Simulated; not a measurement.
Input:

Input:
```yaml
crystal:
  lattice:
    - [3.2196248436, 0.0, 0.0]
    - [-1.6098124218, 2.7882769052, 0.0]
    - [0.0, 0.0, 13.3280991663]
  atoms:
    - { symbol: Si, position: [0.3333333333, 0.6666666667, 0.75] }
    - { symbol: Si, position: [0.6666666667, 0.3333333333, 0.25] }
    - { symbol: Hf, position: [0.3333333333, 0.6666666667, 0.0961827965] }
    - { symbol: Hf, position: [0.6666666667, 0.3333333333, 0.5961827965] }
    - { symbol: Hf, position: [0.6666666667, 0.3333333333, 0.9038172035] }
    - { symbol: Hf, position: [0.3333333333, 0.6666666667, 0.4038172035] }
    - { symbol: N, position: [0.0, 0.0, 0.0] }
    - { symbol: N, position: [0.0, 0.0, 0.5] }
kpoints:
  mp_grid: { grid: [15, 15, 3] }
  band_path:
    path:
      - [[0.0, 0.0, 0.0], [0.5, 0.0, 0.0], [0.3333333333, 0.3333333333, 0.0], [0.0, 0.0, 0.0], [0.0, 0.0, 0.5], [0.5, 0.0, 0.5], [0.3333333333, 0.3333333333, 0.5], [0.0, 0.0, 0.5]]  # Γ-M-K-Γ-A-L-H-A
      - [[0.5, 0.0, 0.5], [0.5, 0.0, 0.0]]  # L-M
      - [[0.3333333333, 0.3333333333, 0.5], [0.3333333333, 0.3333333333, 0.0]]  # H-K
    npoints: 12
basis: { xc_grid: 2 }
hamiltonian:
  xc: pbe
  pseudopotentials: { paw: { folder: ./paw }, kind: paw }
scf:
  n_extra_bands: 16
  convergence: { dr2_threshold: 0.0000000001 }
  occupations: { method: gaussian, width: 0.05 }
checkpoint: { write: metal.run }
output:
  forces: true
  stress: true
  eigenvalues: true
  cutoff_correction: 700 eV
  dos:
    e_range: [-15.0, 12.0]
    de: 0.05
    nscf_kmesh: { grid: [22, 22, 5] }
    projected: { site_lists: { cell: [Hf, N, Si] } }
```

Output (shortened):

```
Pseudopotential: Si, paw, valence charge 4
Pseudopotential: Hf, paw, valence charge 26
Pseudopotential: N, paw, valence charge 5
Functional definition: PBE
Crystal: 8 atoms, lattice volume = 119.649 Å³
Basis set: ecut = 420 eV, 2397 PW (Γ), exchange–correlation on 48×48×180 points (8 copies of the dense FFT grid, shifted against one another)
Bands: 77, of which v1, the nominal top of the filled ones, is band 61 counted from 1 (60 counted from 0)
Symmetry: 24 space group operations
Space group: P63/mmc (ITA 194), of the structure as read, at distance tolerance 4.9e-5 Å
k-points: 54 of 675
SCF iter   1: F=—  HF=-64938.610133 eV  |F-HF|=—  |Δ(HF+E_count)|=         —  Δρ=5.23e-2  dr2=9.84e0  ethr=3.10e-3  ⟨swp⟩=6.1  Hψ=14712  notcnv=0  defer=33
preconditioner: auto → Kerker (q_TF=auto, 2.737 Å⁻¹)
SCF iter   2: F=—  HF=-64937.729255 eV  |F-HF|=—  |Δ(HF+E_count)|=   8.81e-1  Δρ=2.78e-2  dr2=3.77e0  ethr=3.10e-3  ⟨swp⟩=2.1  Hψ=5166  notcnv=0  defer=521
SCF iter   3: F=—  HF=-64937.207629 eV  |F-HF|=—  |Δ(HF+E_count)|=   5.22e-1  Δρ=1.18e-2  dr2=5.67e-1  ethr=3.09e-3  ⟨swp⟩=2.5  Hψ=4380  notcnv=0  defer=521
SCF iter   4: F=—  HF=-64937.110782 eV  |F-HF|=—  |Δ(HF+E_count)|=   9.68e-2  Δρ=5.36e-3  dr2=4.43e-2  ethr=4.64e-4  ⟨swp⟩=3.5  Hψ=7632  notcnv=0  defer=549
SCF iter   5: F=—  HF=-64937.103156 eV  |F-HF|=—  |Δ(HF+E_count)|=   7.63e-3  Δρ=2.52e-3  dr2=6.92e-3  ethr=3.63e-5  ⟨swp⟩=2.1  Hψ=6884  notcnv=0  defer=549
SCF iter   6: F=—  HF=-64937.096152 eV  |F-HF|=—  |Δ(HF+E_count)|=   7.00e-3  Δρ=1.12e-3  dr2=1.61e-3  ethr=5.67e-6  ⟨swp⟩=2.1  Hψ=7017  notcnv=0  defer=549
SCF iter   7: F=—  HF=-64937.096093 eV  |F-HF|=—  |Δ(HF+E_count)|=   5.93e-5  Δρ=2.89e-4  dr2=1.58e-4  ethr=1.32e-6  ⟨swp⟩=2.0  Hψ=6900  notcnv=0  defer=549
SCF iter   8: F=—  HF=-64937.096100 eV  |F-HF|=—  |Δ(HF+E_count)|=   6.64e-6  Δρ=1.28e-4  dr2=1.34e-5  ethr=1.30e-7  ⟨swp⟩=2.1  Hψ=4526  notcnv=0  defer=549
SCF iter  15: F=-64937.096073 eV  HF=-64937.096073 eV  |F-HF|=3.64e-11  |Δ(HF+E_count)|=  3.64e-11  Δρ=5.60e-8  dr2=3.31e-12  ethr=1.00e-12  ⟨swp⟩=6.0  Hψ=15934  notcnv=0
SCF 1 converged in 15 iterations: F = -64937.096073 eV  dr2 = 3.31e-12
NSCF: frozen V_eff on 111 k-points
NSCF: frozen V_eff on 156 k-points
SCF converged after 15 iterations
Free energy (F): -64937.096073 eV
Harris-Foulkes:  -64937.096073 eV  (|F-HF|=3.64e-11)
Internal energy: -64937.094059 eV  (E = F + TS)
E sigma→0 (E₀):  -64937.095066 eV
Entropy (-TS):   -0.002015 eV (-0.252 meV/atom)
Estimated correction to a cutoff of 700 eV: -0.013249 eV
Fermi energy:    17.815613 eV
--- Per-component energies (eV) ---
  E_band       = 50.608799
  E_kinetic    = 1975.937105
  E_local      = -29879.670925  (includes V_loc(G=0)·N_el)
  E_nonlocal   = 353.569698
  E_hartree    = 14576.278177
  E_xc         = -1301.526345
  E_vxc        = -1271.010039  (∫ρ·V_xc dr)
  E_paw        = -32068.642311  (= ΣΔE_a)
  E_vpaw       = -280.775511  (= ΣTr[D̂ρ^β])
  E_aug_tail   = 0.002114  (compensation charges beyond the density's cutoff)
  E_ewald      = -18593.041571
  E_smearing   = -0.002015  (= −TS)
  E_closure    = 0.000000  (closes the sum)
  Σ components = -64937.096073   (vs F -64937.096073, Δ=0.00e0)
  [band-id]    e_kinetic+e_local+e_nonlocal+2·e_hartree+e_vxc+e_vpaw+e_augmentation_tail = 50.608795   (vs E_band 50.608799, Δ=-4.12e-6)
--- Forces (eV/Å), atoms counted from 1 ---
  atom   1  Si     0.00000000     0.00000000     0.00000000
  atom   2  Si     0.00000000     0.00000000     0.00000000
  atom   3  Hf     0.00000000     0.00000000     0.00069592
  atom   4  Hf     0.00000000     0.00000000     0.00069592
  atom   5  Hf     0.00000000     0.00000000    -0.00069592
  atom   6  Hf     0.00000000     0.00000000    -0.00069592
  atom   7  N      0.00000000     0.00000000     0.00000000
  atom   8  N      0.00000000     0.00000000     0.00000000
  max |Σ_I F_I| component: 3.01e-17 eV/Å
--- Stress (GPa, compression-positive) ---
        0.005798       0.000000       0.000000
        0.000000       0.005798       0.000000
        0.000000       0.000000       0.009559
  P = ⅓ Tr σ = 0.0071 GPa (0.071 kbar)
--- Band table (eV; the first three rows and the last of 54) ---
  k-point 0: bands = ["-44.4760", "-44.4757", "-44.4415", "-44.4412", "-13.5635", "-13.5411", "-13.0452", "-13.0197", "-12.9209", "-12.9209", "-12.9198", "-12.9198", "-12.8704", "-12.8704", "-12.8694", "-12.8694", "1.5466", "1.5959", "5.5728", "5.5739", …
  k-point 1: bands = ["-44.4759", "-44.4758", "-44.4414", "-44.4413", "-13.5581", "-13.5469", "-13.0387", "-13.0259", "-12.9206", "-12.9206", "-12.9201", "-12.9201", "-12.8702", "-12.8702", "-12.8696", "-12.8696", "1.5588", "1.5834", "5.5731", "5.5736", …
  k-point 2: bands = ["-44.4741", "-44.4738", "-44.4403", "-44.4400", "-13.5556", "-13.5337", "-13.0508", "-13.0267", "-12.9433", "-12.9410", "-12.9297", "-12.9287", "-12.8953", "-12.8939", "-12.8737", "-12.8726", "1.5848", "1.6302", "5.5755", "5.5766", …
  k-point 53: bands = ["-44.4191", "-44.4191", "-44.4189", "-44.4189", "-13.4509", "-13.4499", "-13.3842", "-13.3842", "-13.3804", "-13.3804", "-13.2384", "-13.2374", "-13.0715", "-13.0715", "-13.0592", "-13.0592", "2.2698", "2.2705", "5.6017", "5.6017", …
```

Cost: around 3 core-minutes (rough) on shared cores.

Space group P6_3/mmc. The start of the workflow was typed in or built on a structure type; neither database checked (COD, Materials Project) lists it. Its standing as an ambient phase is unchecked. The cell was relaxed with PBE under the symmetry of its start; its stability against distortions is not shown here. No spin polarisation was allowed. Spin–orbit coupling is left out wherever it is not named.

Potentials: the earlier of the program's two PAW sets.

The program is a plane-wave DFT code.
